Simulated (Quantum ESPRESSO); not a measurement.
Ga3AlN3, input and log of a self-consistent run

A calculation, not a measurement. The program is pw.x of Quantum ESPRESSO 7.5 (plane-wave density functional theory). The cell is made up: 7 atoms on a zincblende/diamond lattice with one site empty, with randomly drawn elements, strain and displacements, not relaxed. PseudoDojo standard norm-conserving files (v0.5 for PBE, v0.4.1 for LDA and PBEsol) set the functional; there is no spin polarisation, spin-orbit coupling or dispersion term, and the masses in the input are unused placeholders. A spin-polarised start on this cell or one of its family kept no moment.

Input:

```
&control calculation='scf', pseudo_dir='./dojo.nc.sr.pbe.v0_5.standard.upf', outdir='./o', disk_io='medium', tprnfor=.true., tstress=.true. /
&system ibrav=0, nat=7, ntyp=3, nbnd=39, ecutwfc=84.00895049, nosym=.true., tot_charge=0,
 occupations='smearing', smearing='fd', degauss=0.0073498644
/
&electrons conv_thr=7.350e-09, electron_maxstep=60, /
ATOMIC_SPECIES
Al 1.0 Al.upf
Ga 1.0 Ga.upf
N 1.0 N.upf
CELL_PARAMETERS angstrom
4.6914 -0.0085 -0.0153
-0.0085 4.6745 -0.0027
-0.0153 -0.0027 4.6137
ATOMIC_POSITIONS angstrom
Ga -0.0044 -0.0304 0.1782
Ga 0.0909 2.36 2.2494
Ga 2.3388 -0.0216 2.2374
Al 2.4797 2.1981 -0.0807
N 1.0735 1.1457 0.9445
N 1.1637 3.3502 3.639
N 3.4986 1.0123 3.4888
K_POINTS automatic
6 6 6 1 1 1
```

The log is shortened where brackets say so; the opening notice, blank lines, dates and the lines on written files are dropped, and the path of the files is cut. It prints rydbergs, bohrs and kilobars, and counts compression as positive stress.

```
     Program PWSCF v.7.5
     Parallel version (MPI & OpenMP), running on       1 processor cores
     Number of MPI processes:                 1
     Threads/MPI process:                     1
     [start-up lines left out]
     bravais-lattice index     =            0
     lattice parameter (alat)  =       8.8655  a.u.
     unit-cell volume          =     682.7745 (a.u.)^3
     number of atoms/cell      =            7
     number of atomic types    =            3
     number of electrons       =        57.00
     number of Kohn-Sham states=           39
     kinetic-energy cutoff     =      84.0090  Ry
     charge density cutoff     =     336.0358  Ry
     scf convergence threshold =      7.3E-09
     mixing beta               =       0.7000
     number of iterations used =            8  plain     mixing
     Exchange-correlation= PBE
                           (   1   4   3   4   0   0   0)
     [axes and pseudopotential details left out]
   Cartesian axes
     site n.     atom                  positions (alat units)
         1        Ga     tau(   1) = (  -0.0009379  -0.0064799   0.0379841  )
         2        Ga     tau(   2) = (   0.0193757   0.5030446   0.4794697  )
         3        Ga     tau(   3) = (   0.4985258  -0.0046041   0.4769119  )
         4        Al     tau(   4) = (   0.5285592   0.4685349  -0.0172016  )
         5        N      tau(   5) = (   0.2288214   0.2442111   0.2013244  )
         6        N      tau(   6) = (   0.2480479   0.7141102   0.7756692  )
         7        N      tau(   7) = (   0.7457423   0.2157763   0.7436534  )
     number of k points=   108  Fermi-Dirac smearing, width (Ry)=  0.0073
     Number of k-points >= 100: set verbosity='high' to print them.
     Dense  grid:    71057 G-vectors     FFT dimensions: (  54,  54,  54)
     Estimated max dynamical RAM per process >      88.87 MB
     Initial potential from superposition of free atoms
     starting charge      56.9895, renormalised to      57.0000
     Starting wfcs are   43 randomized atomic wfcs
     total cpu time spent up to now is       22.8 secs
     per-process dynamical memory:    54.1 Mb
     Self-consistent Calculation
     iteration #  1     ecut=    84.01 Ry     beta= 0.70
     Davidson diagonalization with overlap
     ethr =  1.00E-02,  avg # of iterations =  3.8
     total cpu time spent up to now is       75.4 secs
     total energy              =    -524.66041424 Ry
     estimated scf accuracy    <       2.08711594 Ry
     iteration #  2     ecut=    84.01 Ry     beta= 0.70
     Davidson diagonalization with overlap
     ethr =  3.66E-03,  avg # of iterations =  3.2
     total cpu time spent up to now is      122.6 secs
     total energy              =    -524.84393813 Ry
     estimated scf accuracy    <       5.18378616 Ry
     iteration #  3     ecut=    84.01 Ry     beta= 0.70
     Davidson diagonalization with overlap
     ethr =  3.66E-03,  avg # of iterations =  2.0
     total cpu time spent up to now is      171.6 secs
     total energy              =    -525.75178406 Ry
     estimated scf accuracy    <       0.05220144 Ry
     iteration #  4     ecut=    84.01 Ry     beta= 0.70
     Davidson diagonalization with overlap
     ethr =  9.16E-05,  avg # of iterations =  6.1
     total cpu time spent up to now is      229.6 secs
     total energy              =    -525.76461421 Ry
     estimated scf accuracy    <       0.01428795 Ry
     iteration #  5     ecut=    84.01 Ry     beta= 0.70
     Davidson diagonalization with overlap
     ethr =  2.51E-05,  avg # of iterations =  3.5
     total cpu time spent up to now is      279.7 secs
     total energy              =    -525.76607267 Ry
     estimated scf accuracy    <       0.01394724 Ry
     [iterations 6 to 7 left out]
     iteration #  8     ecut=    84.01 Ry     beta= 0.70
     Davidson diagonalization with overlap
     ethr =  1.26E-07,  avg # of iterations =  2.0
     total cpu time spent up to now is      415.2 secs
     total energy              =    -525.76825089 Ry
     estimated scf accuracy    <       0.00001990 Ry
     iteration #  9     ecut=    84.01 Ry     beta= 0.70
     Davidson diagonalization with overlap
     ethr =  3.49E-08,  avg # of iterations =  2.0
     total cpu time spent up to now is      449.0 secs
     total energy              =    -525.76825377 Ry
     estimated scf accuracy    <       0.00000167 Ry
     iteration # 10     ecut=    84.01 Ry     beta= 0.70
     Davidson diagonalization with overlap
     ethr =  2.93E-09,  avg # of iterations =  2.0
     total cpu time spent up to now is      485.7 secs
     total energy              =    -525.76825402 Ry
     estimated scf accuracy    <       0.00000021 Ry
     iteration # 11     ecut=    84.01 Ry     beta= 0.70
     Davidson diagonalization with overlap
     ethr =  3.68E-10,  avg # of iterations =  2.1
     total cpu time spent up to now is      521.5 secs
     total energy              =    -525.76825407 Ry
     estimated scf accuracy    <       0.00000001 Ry
     iteration # 12     ecut=    84.01 Ry     beta= 0.70
     Davidson diagonalization with overlap
     ethr =  1.81E-11,  avg # of iterations =  3.7
     total cpu time spent up to now is      575.7 secs
     End of self-consistent calculation
     Number of k-points >= 100: set verbosity='high' to print the bands.
     the Fermi energy is     9.2822 ev
!    total energy              =    -525.76825407 Ry
     estimated scf accuracy    <          2.3E-09 Ry
     smearing contrib. (-TS)   =      -0.00365806 Ry
     internal energy E=F+TS    =    -525.76459601 Ry
     The total energy is F=E-TS. E is the sum of the following terms:
     one-electron contribution =    -227.40758243 Ry
     hartree contribution      =     160.95876115 Ry
     xc contribution           =    -145.92407199 Ry
     ewald contribution        =    -313.39170274 Ry
     convergence has been achieved in  12 iterations
     Forces acting on atoms (cartesian axes, Ry/au):
     atom    1 type  2   force =    -0.06719396   -0.09811462   -0.09268435
     atom    2 type  2   force =    -0.02047716   -0.01556470    0.01658509
     atom    3 type  2   force =    -0.00910432   -0.02027853    0.01427591
     atom    4 type  1   force =    -0.06256794    0.00016644    0.00461481
     atom    5 type  3   force =     0.12565309    0.08212294    0.11436884
     atom    6 type  3   force =     0.02156336    0.02442901   -0.04154997
     atom    7 type  3   force =     0.01212693    0.02723947   -0.01561034
     Total force =     0.260454     Total SCF correction =     0.000076
     Computing stress (Cartesian axis) and pressure
          total   stress  (Ry/bohr**3)                   (kbar)     P=      -79.49
  -0.00057955   0.00019755   0.00023141          -85.25       29.06       34.04
   0.00019755  -0.00039011   0.00027260           29.06      -57.39       40.10
   0.00023141   0.00027260  -0.00065142           34.04       40.10      -95.83
     init_run     :     19.65s CPU     22.71s WALL (       1 calls)
     electrons    :    513.54s CPU    552.93s WALL (       1 calls)
     forces       :      7.37s CPU      7.43s WALL (       1 calls)
     stress       :     25.84s CPU     25.94s WALL (       1 calls)
     [timing details left out]
     PWSCF        :   9m26.73s CPU  10m 9.73s WALL
     JOB DONE.
```

In other units: free energy -7153.442 eV for the cell, pressure -7.95 GPa, largest force component 3.231 eV/Å. A rerun of this cell at 1437 eV and a 8 x 8 x 8 mesh moved values by no more than 0.003 eV in energy, 0.10 GPa in stress and 0.019 eV/Å in force.